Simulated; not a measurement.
A starting guess for NbAs:

```yaml
crystal:
  lattice:
    - [3.18348, 0.00000, 0.00000]
    - [0.00000, 3.18348, 0.00000]
    - [0.00000, 0.00000, 3.18348]
  atoms:
    - { symbol: Nb, position: [0.00000, 0.00000, 0.00000] }
    - { symbol: As, position: [0.50000, 0.50000, 0.50000] }
```

**Question.** What pressure does r²SCAN (plane waves, PAW) find here?

**Answer.** 4.3 GPa.

**Question.** Cell and atoms are relaxed under the start's symmetry. What changes?

**Answer.** The volume grows by 2.4 % and the energy changes by -5 meV/atom; space group Pm-3m. Structure at the end of this first relaxation, on a coarse k-mesh:
```yaml
crystal:
  lattice:
    - [3.20850, 0.00000, 0.00000]
    - [0.00000, 3.20850, 0.00000]
    - [0.00000, 0.00000, 3.20850]
  atoms:
    - { symbol: Nb, position: [0.00000, 0.00000, 0.00000] }
    - { symbol: As, position: [0.50000, 0.50000, 0.50000] }
```

The cell is a constructed one: a structure type filled with these elements; neither database checked (COD, Materials Project) lists it. COD files the formula under space group No. 109, so this cell is another polymorph or a model. Its standing as an ambient phase is unchecked. The cell was relaxed with r²SCAN under the symmetry of its start; its stability against distortions is not shown here. The run is not spin-polarised.

Potentials: the earlier of the program's two PAW sets. The files were generated under PBE; for other functionals the program regenerates the frozen cores, and for LDA and PBEsol the local potential too.
